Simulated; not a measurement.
Computed properties of ScPd3N

ScPd3N (anti-perovskite, space group No. 221), a = 4.1803 Å, b = 4.1803 Å, c = 4.1803 Å, α = 90.00°, β = 90.00°, γ = 90.00°.

Space group Pm-3m (No. 221), anti-perovskite; conventional cell a = b = c = 4.1803 Å, α = β = γ = 90.00°.

Method: r²SCAN (plane waves, PAW). Geometry: relaxed at this level of theory. Other levels are named where they apply.

### Cell and energy

* **Volume per atom**: 14.61 Å³
* **Density**: 8.60 g/cm³
* **Formation energy from the elements (no fitted shifts)**: -25 kJ/mol of atoms

### Electronic structure

- Electronic character: metallic (no gap)
- Density of states at the Fermi level: 0.33 states/eV per atom (mean over ±0.08 eV)
- Gap with spin–orbit coupling: none (metallic)

### Mechanics

- Bulk modulus (Birch–Murnaghan fit): 172 GPa
- Pressure derivative B′: 4.9

### Charges

- Bader charges = Sc +1.71, Pd -0.23, N -1.02 e

The start of the workflow was typed in or built on a structure type; neither database checked (COD, Materials Project) lists it. Whether it is the stable phase at ambient conditions was not checked. The r²SCAN relaxation kept the symmetry of its start; its stability against distortions is not shown here. No spin polarisation was allowed. The references are the lowest solids computed at this level, not always the standard phases (solids in place of the gases). Scalar-relativistic: spin–orbit coupling is off unless named, which matters more the heavier the elements.

Potentials: the earlier of the program's two PAW sets. The files were generated under PBE; for other functionals the program regenerates the frozen cores, and for LDA and PBEsol the local potential too.
